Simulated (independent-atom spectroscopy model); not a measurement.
Photoelectron survey of InCu₂

Material: InCu₂, density 9.613 g/cm³ (from a cell in the Crystallography Open Database). Peak areas are calculated for a homogeneous solid (computed cross sections, dipole angular factors, TPP-2M paths, tabulated binding energies of the elements, no chemical shifts). The TPP-2M gap parameter is set to 0, which shortens the paths if the solid is an insulator. At this photon energy non-dipole terms are ignored and TPP-2M is extrapolated. Listed are full shells bound by more than 14 eV, with kinetic energy above 150 eV and area above 1 % of the strongest (a doublet is listed only if both partners pass the cuts on binding and kinetic energy, and then whole if its stronger partner passes 1 %); Auger lines and the 2s levels of N, O and F are left out, and shallow levels are bands in real solids.

Conditions: photon energy 5414.7 eV, 54.7° between source and analyser.

```csv
binding energy (eV),assignment,relative intensity
16.9,In 4d5/2,1.6
17.7,In 4d3/2,1.2
73.5,In 4p,9.5
75.1,Cu 3p3/2,6.0
77.3,Cu 3p1/2,3.2
122.5,Cu 3s,8.7
122.9,In 4s,4.3
443.9,In 3d5/2,12.3
451.4,In 3d3/2,8.8
665.3,In 3p3/2,32.3
703.2,In 3p1/2,17.8
827.2,In 3s,19.0
932.7,Cu 2p3/2,42.5
952.3,Cu 2p1/2,22.8
1096.7,Cu 2s,50.4
3730.0,In 2p3/2,100.0
3938.0,In 2p1/2,50.4
4238.0,In 2s,29.9
```
